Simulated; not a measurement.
BN:
```cif
data_B2N2
_chemical_formula_sum 'B2 N2'
_space_group_name_H-M_alt 'P 1'
_space_group_IT_number 1
_cell_length_a 2.48893
_cell_length_b 2.48893
_cell_length_c 6.49268
_cell_angle_alpha 90.000
_cell_angle_beta 90.000
_cell_angle_gamma 120.000
loop_
_space_group_symop_operation_xyz
  'x, y, z'
loop_
_atom_site_label
_atom_site_type_symbol
_atom_site_fract_x
_atom_site_fract_y
_atom_site_fract_z
_atom_site_occupancy
B1 B 0.33333 0.66667 0.25000 1
B2 B 0.66667 0.33333 0.75000 1
N1 N 0.33333 0.66667 0.75000 1
N2 N 0.66667 0.33333 0.25000 1
```

This is the LDA-relaxed structure.

**Question.** All from the unnamed program at the LDA level (PAW), unless another level is named. Estimate the electronic dielectric constant ε∞ (DFPT).

**Answer.** 4.89 (xx = yy), 2.85 (zz).

**Question.** Give the Born charges (a third of the trace).

**Answer.** B +2.07, N -2.07 e.

**Question.** Next, the static dielectric constant ε0 (ions relaxed, cell fixed)?

**Answer.** 6.66 (xx = yy), 3.38 (zz).

Space group P6_3/mmc. Symmetry was held in the LDA relaxation; phonons on a q-mesh show no instability. A crystal of weakly bound layers computed without a dispersion correction: the cell and the soft elastic constants depend strongly on that.

Potentials: the later of the program's two PAW sets.
